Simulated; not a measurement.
Co2C:
```cif
data_CCo2
_chemical_formula_sum 'C1 Co2'
_space_group_name_H-M_alt 'P 1'
_space_group_IT_number 1
_cell_length_a 2.74207
_cell_length_b 2.74207
_cell_length_c 4.12763
_cell_angle_alpha 90.000
_cell_angle_beta 90.000
_cell_angle_gamma 120.000
loop_
_space_group_symop_operation_xyz
  'x, y, z'
loop_
_atom_site_label
_atom_site_type_symbol
_atom_site_fract_x
_atom_site_fract_y
_atom_site_fract_z
_atom_site_occupancy
C1 C 0.00000 0.00000 0.00000 1
Co1 Co 0.33333 0.66667 0.24329 1
Co2 Co 0.66667 0.33333 0.75671 1
```

Relaxed with PBEsol.

**Question.** Decompose the optical modes at the zone centre into irreducible representations, and say which are infrared and Raman allowed.

**Answer.** Point group -3m: Γ_opt = A1g + A2u + Eg + Eu. Infrared: A2u, Eu. Raman: A1g, Eg.

**Question.** Assign frequencies (DFPT, plane-wave PAW PBEsol).

**Answer.** Eg 174, A1g 333, A2u 577, Eu 589 cm⁻¹.

Space group P-3m1. A made-up cell: these elements were put on the sites of a structure type; neither database checked (COD, Materials Project) lists it. COD files the formula under space group No. 58. Whether it is the stable phase at ambient conditions was not checked. The cell was relaxed with PBEsol under the symmetry of its start; its stability against distortions is not shown here. The workflow began spin-polarised and lost its moments. As this level gives no gap, phonon frequencies hold no LO–TO term and depend on the k-mesh and smearing (Fermi–Dirac, 0.1 eV here).

Potentials: the earlier of the program's two PAW sets. The files were generated under PBE; for other functionals the program regenerates the frozen cores, and for LDA and PBEsol the local potential too.
